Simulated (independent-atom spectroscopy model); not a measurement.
Model calculation of the specular X-ray reflectivity by Parratt recursion with Névot-Croce roughness and Henke factors; no beam divergence or background; θ is the grazing angle of incidence, not 2θ. Photon energy 8047.8 eV (λ = 1.5406 Å).

Problem. A film of V lies on Si (density 2.33 g/cm³, roughness 0.69 nm). What thickness, density and surface roughness give this curve?

| θ (°) | log₁₀ R |
| --- | --- |
| 0.09 | -0.02 |
| 0.13 | -0.04 |
| 0.17 | -0.05 |
| 0.21 | -0.07 |
| 0.25 | -0.10 |
| 0.29 | -0.15 |
| 0.33 | -0.34 |
| 0.37 | -1.09 |
| 0.41 | -1.01 |
| 0.45 | -1.48 |
| 0.49 | -1.89 |
| 0.53 | -1.61 |
| 0.57 | -1.90 |
| 0.61 | -2.56 |
| 0.65 | -2.21 |
| 0.69 | -2.16 |
| 0.73 | -2.58 |
| 0.77 | -2.99 |
| 0.81 | -2.60 |
| 0.85 | -2.61 |
| 0.89 | -3.04 |
| 0.93 | -3.33 |
| 0.97 | -2.97 |
| 1.01 | -2.98 |
| 1.05 | -3.36 |
| 1.09 | -3.64 |
| 1.13 | -3.32 |
| 1.17 | -3.29 |
| 1.21 | -3.62 |
| 1.25 | -3.92 |
| 1.29 | -3.65 |
| 1.33 | -3.59 |
| 1.37 | -3.84 |
| 1.41 | -4.16 |
| 1.45 | -3.96 |
| 1.49 | -3.86 |
| 1.53 | -4.05 |
| 1.57 | -4.35 |
| 1.61 | -4.25 |
| 1.65 | -4.13 |
| 1.69 | -4.25 |
| 1.73 | -4.52 |
| 1.77 | -4.52 |
| 1.81 | -4.39 |
| 1.85 | -4.46 |
| 1.89 | -4.69 |
| 1.93 | -4.75 |
| 1.97 | -4.65 |
| 2.01 | -4.67 |
| 2.05 | -4.85 |
| 2.09 | -4.96 |
| 2.13 | -4.89 |
| 2.17 | -4.89 |
| 2.21 | -5.02 |
| 2.25 | -5.15 |
| 2.29 | -5.13 |
| 2.33 | -5.11 |
| 2.37 | -5.20 |
| 2.41 | -5.33 |
| 2.45 | -5.34 |

Solution. The curve was made with thickness 25.8 nm, density 5.67 g/cm³ and roughness 0.35 nm. In a fit the fringe spacing fixes the thickness, the fringe contrast, and the critical angle where the film's is the higher one, the density, and the decay at high angle the roughness. Three successive clear minima on this grid, from 1.93° to 2.25°, give λ/(2Δsin θ) ≈ 28 nm without a refraction correction.
